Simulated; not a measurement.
K$_{2}$O:
```cif
data_K8O4
_chemical_formula_sum 'K8 O4'
_space_group_name_H-M_alt 'Fm-3m'
_space_group_IT_number 225
_space_group_name_Hall '-F 4 2 3'
_cell_length_a 6.47809
_cell_length_b 6.47809
_cell_length_c 6.47809
_cell_angle_alpha 90.000
_cell_angle_beta 90.000
_cell_angle_gamma 90.000
loop_
_atom_site_label
_atom_site_type_symbol
_atom_site_symmetry_multiplicity
_atom_site_Wyckoff_symbol
_atom_site_fract_x
_atom_site_fract_y
_atom_site_fract_z
_atom_site_occupancy
K1 K 8 c 0.25000 0.25000 0.25000 1
O1 O 4 a 0.00000 0.00000 0.00000 1
```
(The calculation used a cell of 3 atoms; values per cell refer to that cell.)

Relaxed with PBE. DFT-PBE with PAW potentials gives a gap of 1.72 eV.

Q: What gap does HSE06 give on the same cell (PAW)?

A: 2.94 eV, 1.22 eV more. The hybrid was solved on a coarser mesh and at special points; its gap is the smallest among all of these.

```tsv
k	v1 PBE	c1 PBE	v1 HSE06	c1 HSE06
Γ	-0.44	1.72	-0.44	2.94
X	0.00	3.23	?	?
L	-0.18	3.96	?	?
W	-0.01	3.40	?	?
K	-0.05	3.38	?	?
```

Q: Top valence (v1) and lowest conduction level (c1) in eV from each method's valence maximum (which need not be a listed point): supply the withheld HSE06 values.

A: 
- L, v1 HSE06: -0.18
- L, c1 HSE06: 5.29
- K, v1 HSE06: -0.05
- K, c1 HSE06: 4.69
- X, v1 HSE06: 0.00
- X, c1 HSE06: 4.53
- W, v1 HSE06: -0.01
- W, c1 HSE06: 4.70

Cost on shared cores: the PBE run (SCF on a 7×7×7 mesh, then bands and DOS) roughly 8 core-seconds, the HSE06 run (SCF on 6×6×6, then a few points) about 110 core-seconds (a rough figure); the tasks are unlike.

The PBE relaxation kept the symmetry of its start; phonons on a q-mesh show no instability.

Potentials: the later of the program's two PAW sets.
